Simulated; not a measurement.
**FePt5 and its competing phases**

Computed with DFT PBE, scalar-relativistic, plane waves, PAW. All cells share a 420 eV cutoff and Γ-centred k meshes spaced at most about 0.3 Å⁻¹ (about 0.25 or finer for metals, 2π included). Spin is collinear.

Energies over the elements count from the elements' standard structures at the same level, with no fitted energy shifts.

Temperature and zero-point effects are left out. The k mesh leaves some 4 meV/atom of noise in the energy of each metallic cell. Spin–orbit coupling, which can matter for Pt, is left out. Another magnetic order may lie lower.

The competitors are the elements and 4 reference phases of this chemical system (from databases or known types: Fe2Pt, Fe3Pt, FePt, FePt3), relaxed at the same level; other known phases may be missing.

The candidate was reached from: Fe and Pt ordered on fcc sites.

Space group P4/mmm (No. 123). a = 2.766 Å, b = 2.766 Å, c = 11.849 Å, α = 90.00°, β = 90.00°, γ = 90.00°
```json
{"atom": "Fe", "site": "1a", "symmetry": "4/mmm", "x": "0.0000", "y": "0.0000", "z": "0.0000"}
{"atom": "Pt", "site": "2g", "symmetry": "4mm", "x": "0.0000", "y": "0.0000", "z": "0.3287"}
{"atom": "Pt", "site": "1d", "symmetry": "4/mmm", "x": "0.5000", "y": "0.5000", "z": "0.5000"}
{"atom": "Pt", "site": "2h", "symmetry": "4mm", "x": "0.5000", "y": "0.5000", "z": "0.1526"}
```

The lowest competing mixture at this composition:

| phase | space group | source | share of atoms | ΔE_f (eV/atom) |
| --- | --- | --- | --- | --- |
| Pt | - | element | 0.3333 | 0.000 |
| FePt3 | Pm-3m (No. 221) | COD | 0.6667 | -0.194 |

Question: What are the hull's energy here, the candidate's formation energy and its margin?

Answer: The hull lies at -0.129 eV/atom, the weighted sum of the last column. The candidate has -0.104 eV/atom, which is 25 meV/atom above it. The candidate matches no cell in the subsets of the Crystallography Open Database and the Materials Project at hand. Such a margin is small enough for a metastable phase. Whether it is a true minimum wasn't tested by phonons. It carries parallel moments up to 3.0 μB.
